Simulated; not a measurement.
## Heat capacity per volume for small, fast devices

A short materials screen. The energy that a pulse needs to warm a small volume, and the thermal time constant, scale with heat capacity per volume.

sapphire serves as the reference. A cube of 20 nm edge is warmed by 50 K from 300 K, with the heat capacity held at its 300 K value. All rows have a gap.

Data:

Computed with a plane-wave PAW program. C_V, highest phonon, zero-point energy, vibrational entropy: PBE, harmonic phonons over the whole zone; volume per atom: PBE, relaxed cell.

Definitions used: share of the Dulong–Petit value = C_V/24.94; C per volume = C_V/(0.6022 V); energy = C per volume × edge³ × ΔT, with 1 nm³ = 10⁻²¹ cm³.

```csv
crystal,C_V at 300 K (J/(K·mol of atoms)),V (Å³/atom),highest phonon (cm⁻¹),zero-point energy (meV/atom),vibrational entropy at 300 K (J/(K·mol of atoms)),share of 3R (%),C per volume (J/(K·cm³)),energy (fJ)
AlN (zinc blende),15.5,10.67,868,95,10.6,62,2.412,0.96
"sapphire (α-Al2O3), reference",16.4,8.76,862,88,11.2,66,3.109,1.2
MgS (rock salt),22.7,17.88,389,40,26.4,91,2.108,0.84
LiF (rock salt),20.7,8.41,619,57,19.3,83,4.087,1.6
LaAlO3 (R-3c),19.2,11.16,726,66,19.3,77,2.857,1.1
CdS (wurtzite),23.3,26.04,281,31,37.4,93,1.486,0.59
NaI (rock salt),24.5,34.77,164,15,50.8,98,1.170,0.47
KF (rock salt),23.8,19.91,301,28,35.0,95,1.985,0.79
4H-GaN,18.1,11.76,693,74,17.0,73,2.556,1.0
```

Started from generated or typed cells, with no claim that the phase is known: 4H-GaN. Runs started from generated or typed cells of the structure named: AlN; MgS; CdS. Over 15 meV/atom above the lowest phase of their formula at hand: AlN (24 meV/atom, r²SCAN). Spin–orbit coupling is left out unless named.

Worked example:

For LaAlO3, step by step:

1. share of 3R: 100 × 19.2/24.94 = 77 %
2. heat capacity per volume: 19.2/(0.6022 × 11.16) = 2.857 J/(K·cm³)
3. energy: 2.857 × 20³ × 50 × 10⁻⁶ = 1.1 fJ

The steps for sapphire:

- share of 3R: 100 × 16.4/24.94 = 66 %
- heat capacity per volume: 16.4/(0.6022 × 8.76) = 3.109 J/(K·cm³)
- energy: 3.109 × 20³ × 50 × 10⁻⁶ = 1.2 fJ

Result:

Ranking by heat capacity per volume, lowest first: NaI (1.170 ± 0.063), CdS (1.486 ± 0.080), KF (1.985 ± 0.11) ≈ MgS (2.108 ± 0.11), AlN (2.412 ± 0.13) ≈ 4H-GaN (2.556 ± 0.14), LaAlO3 (2.857 ± 0.15), sapphire (3.109 ± 0.17), LiF (4.087 ± 0.22). The ± follows from allowances picked for this note (C_V 2 %, volume per atom 4 %, 3 % for the model), carried to first order and added in quadrature; ≈ joins neighbours closer than their two ± added in quadrature. On this figure 7 of 8 candidates do clearly better than the reference.

Share of 3R falls with zero-point energy in these rows (rank correlation −1.00 over 9 rows). The usual reason: stiff, high-frequency modes are frozen out at room temperature. Heat capacity per volume falls with volume per atom in these rows (rank correlation −0.95 over 9 rows). The usual reason: near the classical limit every atom holds 3k_B, so the number of atoms per volume decides.

Caveats:

Constant-volume harmonic values; C_P is higher, by little in stiff crystals and by several percent in soft ones. Where several phases of a formula are at hand, those over 0.1 eV/atom above the lowest were not drawn (by r²SCAN where it compared them, else by the largest value; a layered or molecular lowest phase counts only with a dispersion term); other phases could lie lower still. Rows were sampled with a lean to familiar crystals, related or not, whatever their agreement with measurement; tables with many equal figures were not kept. Limits of the draw: crystals with a gap; no unfamiliar magnets, and cubic perovskites only if shown or known to be stable. As a rule kept out of such tables: 4f compounds, open-shell compounds run without a Hubbard term, cells found unstable in the tests at hand, cells close to a higher symmetry, and runs set to a pressure or over 12 % in volume from the crystal's fullest run.
